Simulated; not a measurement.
Input:

Input:
```yaml
crystal:
  lattice:
    - [3.9937406086, 0.0, 0.0]
    - [0.0, 3.9937406086, 0.0]
    - [0.0, 0.0, 3.9937406086]
  atoms:
    - { symbol: Ba, position: [0.0, 0.0, 0.0] }
    - { symbol: Ti, position: [0.5, 0.5, 0.5] }
    - { symbol: O, position: [0.0, 0.5, 0.5] }
    - { symbol: O, position: [0.5, 0.5, 0.0] }
    - { symbol: O, position: [0.5, 0.0, 0.5] }
kpoints:
  mp_grid: { grid: [7, 7, 7] }
hamiltonian:
  xc: r2scan
  pseudopotentials: { kind: paw }
scf:
  occupations: { method: gaussian, width: 0.01 }
relax:
  f_tol: 0.01
  max_steps: 60
  cell: { stress_tol: 0.015 }
output: { eigenvalues: true }
```

Output (shortened):

```
Pseudopotential: Ba, paw, valence charge 10
Pseudopotential: Ti, paw, valence charge 12
Pseudopotential: O, paw, valence charge 6
Functional definition: r2SCAN
Crystal: 5 atoms, lattice volume = 63.700 Å³
Basis set: ecut = 500 eV, 1647 PW (Γ), exchange–correlation on 120×120×120 points (64 copies of the dense FFT grid, shifted against one another)
Bands: 25, of which v1, the nominal top of the filled ones, is band 20 counted from 1 (19 counted from 0)
Symmetry: 48 space group operations
Space group: Pm-3m (ITA 221), of the structure as read, at distance tolerance 4.0e-5 Å
k-points: 20 of 343
SCF iter   1: F=—  HF=-10183.695953 eV  |F-HF|=—  |Δ(HF+E_count)|=         —  Δρ=2.19e-2  dr2=3.83e-1  dr2_τ=2.42e-1  ethr=1.77e-3  ⟨swp⟩=6.2  Hψ=2541  notcnv=0
preconditioner: auto → Resta (q_TF=auto, 2.525 Å⁻¹)
SCF iter   2: F=—  HF=-10183.800958 eV  |F-HF|=—  |Δ(HF+E_count)|=   1.05e-1  Δρ=1.12e-2  dr2=4.77e-2  dr2_τ=2.05e-2  ethr=9.57e-4  ⟨swp⟩=3.2  Hψ=1096  notcnv=0  defer=20
SCF iter   3: F=—  HF=-10183.794702 eV  |F-HF|=—  |Δ(HF+E_count)|=   6.26e-3  Δρ=3.67e-3  dr2=5.76e-3  dr2_τ=4.24e-4  ethr=1.19e-4  ⟨swp⟩=2.1  Hψ=750  notcnv=0  defer=20
SCF iter   4: F=—  HF=-10183.793921 eV  |F-HF|=—  |Δ(HF+E_count)|=   7.82e-4  Δρ=1.54e-3  dr2=1.08e-3  dr2_τ=1.63e-4  ethr=1.44e-5  ⟨swp⟩=2.0  Hψ=881  notcnv=0  defer=20
SCF iter   5: F=—  HF=-10183.793764 eV  |F-HF|=—  |Δ(HF+E_count)|=   1.57e-4  Δρ=3.28e-4  dr2=5.17e-5  dr2_τ=4.03e-6  ethr=2.69e-6  ⟨swp⟩=2.0  Hψ=740  notcnv=0  defer=20
SCF iter   6: F=—  HF=-10183.793772 eV  |F-HF|=—  |Δ(HF+E_count)|=   7.89e-6  Δρ=7.97e-5  dr2=4.74e-6  dr2_τ=3.08e-7  ethr=1.29e-7  ⟨swp⟩=2.6  Hψ=850  notcnv=0  defer=20
SCF iter   7: F=-10183.793771 eV  HF=-10183.793771 eV  |F-HF|=4.49e-10  |Δ(HF+E_count)|=   4.33e-7  Δρ=8.31e-6  dr2=3.65e-8  dr2_τ=1.04e-8  ethr=2.50e-10  ⟨swp⟩=8.1  Hψ=2660  notcnv=0
SCF 1 converged in 7 iterations: F = -10183.793771 eV  dr2 = 3.65e-8
relax step   1: F+E_penalty+E_count = -10183.79377129 eV  Δ(F+E_penalty+E_count) = +0.000e0 eV  max|allowed force component| = 0.0 eV/Å  Δτ_max = 0.0000 Å  P = +0.040 GPa  Ω = 63.700 Å³  (7 SCF iters, dr2 threshold 1.00e-7 eV, accepted)
Crystal: 5 atoms, lattice volume = 63.716 Å³
iter 1 solved again at ethr=1.54e-9 eV; its pass at ethr=3.10e-3 eV (dr2=6.15e-7 eV) is discarded
SCF iter   1: F=—  HF=-10183.793765 eV  |F-HF|=—  |Δ(HF+E_count)|=         —  Δρ=3.17e-5  dr2=5.67e-7  dr2_τ=1.72e-6  ethr=1.54e-9  ⟨swp⟩=2.0  Hψ=2555  notcnv=0
preconditioner: auto → Resta (q_TF=auto, 2.525 Å⁻¹)
SCF iter   2: F=—  HF=-10183.793767 eV  |F-HF|=—  |Δ(HF+E_count)|=   1.76e-6  Δρ=1.31e-5  dr2=7.60e-8  dr2_τ=2.64e-8  ethr=1.42e-9  ⟨swp⟩=2.0  Hψ=885  notcnv=0
SCF iter   3: F=—  HF=-10183.793767 eV  |F-HF|=—  |Δ(HF+E_count)|=   7.35e-9  Δρ=7.00e-6  dr2=2.07e-8  dr2_τ=1.62e-9  ethr=1.90e-10  ⟨swp⟩=2.0  Hψ=827  notcnv=0
SCF iter   4: F=-10183.793767 eV  HF=-10183.793767 eV  |F-HF|=6.93e-10  |Δ(HF+E_count)|=   9.25e-9  Δρ=2.15e-6  dr2=2.15e-9  dr2_τ=1.87e-10  ethr=1.02e-11  ⟨swp⟩=2.1  Hψ=1793  notcnv=0
SCF 2 converged in 4 iterations: F = -10183.793767 eV  dr2 = 2.15e-9
relax step   2: F+E_penalty+E_count = -10183.79376703 eV  Δ(F+E_penalty+E_count) = +4.254e-6 eV  max|allowed force component| = 0.0 eV/Å  Δτ_max = 0.0000 Å  P = -0.004 GPa  Ω = 63.716 Å³  energy of the carried Pulay correction = -6.065e-6 eV  (4 SCF iters, …
Crystal: 5 atoms, lattice volume = 63.716 Å³
iter 1 solved again at ethr=3.02e-8 eV; its pass at ethr=3.10e-3 eV (dr2=1.21e-5 eV) is discarded
SCF iter   1: F=—  HF=-10183.793769 eV  |F-HF|=—  |Δ(HF+E_count)|=         —  Δρ=2.17e-6  dr2=2.15e-9  dr2_τ=1.79e-10  ethr=3.02e-8  ⟨swp⟩=3.1  Hψ=3842  notcnv=0
preconditioner: auto → Resta (q_TF=auto, 2.525 Å⁻¹)
SCF iter   2: F=—  HF=-10183.793767 eV  |F-HF|=—  |Δ(HF+E_count)|=   2.09e-6  Δρ=1.25e-6  dr2=6.55e-10  dr2_τ=5.49e-11  ethr=5.38e-12  ⟨swp⟩=2.5  Hψ=926  notcnv=0
SCF iter   3: F=—  HF=-10183.793767 eV  |F-HF|=—  |Δ(HF+E_count)|=  5.20e-10  Δρ=7.57e-7  dr2=3.23e-10  dr2_τ=3.88e-11  ethr=1.64e-12  ⟨swp⟩=2.4  Hψ=792  notcnv=0
SCF iter   4: F=—  HF=-10183.793767 eV  |F-HF|=—  |Δ(HF+E_count)|=  3.09e-11  Δρ=2.12e-7  dr2=2.42e-11  dr2_τ=4.36e-12  ethr=1.00e-12  ⟨swp⟩=2.8  Hψ=904  notcnv=0
SCF iter   5: F=-10183.793767 eV  HF=-10183.793767 eV  |F-HF|=1.82e-12  |Δ(HF+E_count)|=  5.46e-12  Δρ=5.92e-8  dr2=1.28e-12  dr2_τ=9.03e-14  ethr=1.00e-12  ⟨swp⟩=4.0  Hψ=2083  notcnv=0
SCF 3 converged in 5 iterations: F = -10183.793767 eV  dr2 = 1.28e-12
relax step   3: F+E_penalty+E_count = -10183.79376703 eV  Δ(F+E_penalty+E_count) = -5.875e-10 eV  max|allowed force component| = 0.0 eV/Å  Δτ_max = 0.0000 Å  P = -0.004 GPa  Ω = 63.716 Å³  stress off target by 3.64e-3 GPa  SCF on the basis re-selected at this …
basis re-selected at this cell: Δ(F+E_penalty+E_count) = -5.875e-10 eV, ΔP = +0.000 GPa vs the last step
the relaxation is at rest under the 48 symmetry operations that the run kept from its start: a minimum is not shown …
SCF converged after 5 iterations
Stability not checked: this state was not tested for a lower state beside it, because too few of the mixer's solves of this state at the end of the SCF gave a …
Free energy (F): -10183.793767 eV
Harris-Foulkes:  -10183.793767 eV  (|F-HF|=1.82e-12)
Internal energy: -10183.793767 eV  (E = F + TS)
E sigma→0 (E₀):  -10183.793767 eV
Fermi energy:    11.136226 eV
--- Per-component energies (eV) ---
  E_band       = -170.421277
  E_kinetic    = 974.007365
  E_local      = -2083.930240  (includes V_loc(G=0)·N_el)
  E_nonlocal   = 199.328177
  E_hartree    = 814.278180
  E_xc         = -475.515531
  E_vxc        = -604.448541  (∫ρ·V_xc dr)
  E_paw        = -6784.858952  (= ΣΔE_a)
  E_vpaw       = -320.653262  (= ΣTr[D̂ρ^β])
  E_aug_tail   = 0.002994  (compensation charges beyond the density's cutoff)
  E_vtau       = 36.715864  (kinetic-family band-sum trace: ∫τ·v_τ [+ j·A + Jᵃ·Aᵃ] dr)
  E_ewald      = -2826.826898
  E_core_change = -0.278864  (= ΣΔE_core)
  E_smearing   =  0.000000  (= −TS)
  E_closure    = 0.000000  (closes the sum)
  Σ components = -10183.793767   (vs F -10183.793767, Δ=0.00e0)
  [band-id]    e_kinetic+e_local+e_nonlocal+2·e_hartree+e_vxc+e_vpaw+e_augmentation_tail+e_vtau = -170.421282   (vs E_band -170.421277, Δ=-4.73e-6)
--- Forces (eV/Å), atoms counted from 1 ---
  atom   1  Ba     0.00000000     0.00000000     0.00000000
  atom   2  Ti     0.00000000     0.00000000     0.00000000
  atom   3  O      0.00000000     0.00000000     0.00000000
  atom   4  O      0.00000000     0.00000000     0.00000000
  atom   5  O      0.00000000     0.00000000     0.00000000
  max |Σ_I F_I| component: 0.0 eV/Å
--- Stress (GPa, compression-positive) ---
       -0.003641       0.000000       0.000000
        0.000000      -0.003641       0.000000
        0.000000       0.000000      -0.003641
  P = ⅓ Tr σ = -0.0036 GPa (-0.036 kbar)
--- Band table (eV; the first three rows and the last of 20) ---
  k-point 0: bands = ["-48.7525", "-23.8961", "-23.8961", "-23.8961", "-15.1981", "-7.7542", "-7.1300", "-7.1300", "0.0219", "0.0219", "0.0219", "7.7603", "7.7603", "7.7603", "8.9301", "8.9301", "8.9301", "9.9739", "9.9739", "9.9739", "12.2545", "12.2545", …
  k-point 1: bands = ["-48.7524", "-23.9071", "-23.8956", "-23.8956", "-15.1727", "-7.7677", "-7.1242", "-7.1058", "0.0547", "0.0547", "0.0996", "7.4185", "7.7061", "7.7061", "8.7298", "8.7298", "8.7729", "9.4867", "9.8302", "9.8302", "12.2769", "12.6373", …
  k-point 2: bands = ["-48.7520", "-23.9317", "-23.8947", "-23.8947", "-15.1146", "-7.8656", "-7.1113", "-6.9720", "0.1308", "0.1308", "0.2726", "6.6610", "7.5275", "7.5275", "8.4210", "8.4210", "8.4550", "8.7151", "9.5762", "9.5762", "12.3283", "13.3678", …
  k-point 19: bands = ["-48.7499", "-23.9456", "-23.9455", "-23.9455", "-14.9135", "-6.9642", "-6.8880", "-6.8880", "-0.6404", "-0.6404", "-0.5316", "5.6697", "6.2097", "6.2097", "7.5319", "7.7116", "7.7116", "9.9442", "9.9442", "10.0179", "14.5730", …
--- Relaxed structure (2 steps of the walk, 2 accepted, 1 SCFs on fresh bases) ---
  F+E_penalty+E_count = -10183.79376703 eV   max|allowed force component| = 0.0 eV/Å   (the final SCF, on the basis selected at the relaxed cell)
  cell:  # Å, volume = 63.7156 Å³
    - [3.994066725210345, 0.0, 0.0]
    - [0.0, 3.994066725210345, 0.0]
    - [0.0, 0.0, 3.994066725210345]
  atoms:
    - { symbol: Ba, position: [0.0, 0.0, 0.0] }
    - { symbol: Ti, position: [0.5, 0.5, 0.5] }
    - { symbol: O, position: [0.0, 0.5, 0.5] }
    - { symbol: O, position: [0.5, 0.5, 0.0] }
    - { symbol: O, position: [0.5, 7.848911357541827e-40, 0.5] }
```

Cost: very roughly 13 core-seconds on shared cores.

This is a known high-temperature phase of the composition, computed here at zero pressure and temperature. The cell was relaxed with r²SCAN under the symmetry of its start; its stability against distortions is not shown here. The run is not spin-polarised. Spin–orbit coupling is left out wherever it is not named.

Potentials: the later of the program's two PAW sets.

The program is a plane-wave DFT code.
